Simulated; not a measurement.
BaTiO3 in space group P4mm (No. 99; Ti on 1b, Ba on 1a, O on 1b, O on 2c) at seven volumes, plane-wave PAW LDA, shape and atoms relaxed at each from the tetragonal start. At the two smallest volumes the cell relaxes to cubic Pm-3m; at the other five it stays tetragonal. One row is withheld.

| V (Å³/atom) | P (GPa) |
|---|---|
| 11.151 | 21.05 |
| 11.519 | ? |
| 11.886 | 5.29 |
| 12.254 | 0.00 |
| 12.622 | -3.98 |
| 12.989 | -6.76 |
| 13.357 | -8.31 |

Task: Fit the shown pressures and predict the withheld one.

Result: P = (3/2)B₀(x^(7/2) − x^(5/2))[1 + (3/4)(B′ − 4)(x − 1)] with x = (V₀/V)^(2/3). Least squares on the six rows gives V₀ = 12.251 Å³/atom, B₀ = 149 GPa, B′ = 9.15. At V = 11.519, x = 1.0419 and P = 12.07 GPa. The run itself gave 12.40 GPa.

The fit runs across the change from tetragonal to cubic, so its B₀ and B′ are effective values and not those of one phase. At this level the tetragonal phase at zero pressure is dynamically unstable (imaginary phonons). The run is not spin-polarised. Scalar-relativistic: spin–orbit coupling is off unless named, which matters more the heavier the elements.

Potentials: the later of the program's two PAW sets.
